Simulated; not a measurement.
Consider the following.

Ca$_{3}$PN:
Space group Pm-3m (No. 221); a = 4.699 Å, b = 4.699 Å, c = 4.699 Å, α = 90.00°, β = 90.00°, γ = 90.00°

| atom | site | symmetry | x | y | z |
|---|---|---|---|---|---|
| Ca | 3c | 4/mm.m | 0.0000 | 0.5000 | 0.5000 |
| P | 1a | m-3m | 0.0000 | 0.0000 | 0.0000 |
| N | 1b | m-3m | 0.5000 | 0.5000 | 0.5000 |

This is the r²SCAN-relaxed structure.

Problem. All from the unnamed program at the r²SCAN level (PAW), unless another level is named. Estimate the hole effective mass, band 1 of 3 at the edge.

Solution. 0.49 along [100], 0.49 along [110], 0.46 along [111] (mₑ).

Problem. Give the electron effective mass, band 2 of 2 at the edge.

Solution. 0.19 along [100], 0.24 along [110], 0.31 along [111] (mₑ).

Problem. What about the formation energy from the elements (no fitted shifts)?

Solution. -1.22 eV/atom.

Problem. And the weight of the conduction-edge state by species (Voronoi cells)?

Solution. Ca 79 %, P 21 %.

The first step of the workflow began from a Materials Project structure, measured or hypothetical; the Crystallography Open Database files this formula in space group No. 221, but the cells were not matched. Its standing as an ambient phase is unchecked. The cell was relaxed with r²SCAN under the symmetry of its start; whether a distortion lowers the energy is not shown. The references are the lowest solids computed at this level, not always the standard phases (solids in place of the gases).

Potentials: the later of the program's two PAW sets.

Edges and masses are those of Kohn–Sham bands, whose gap is no quasiparticle gap.
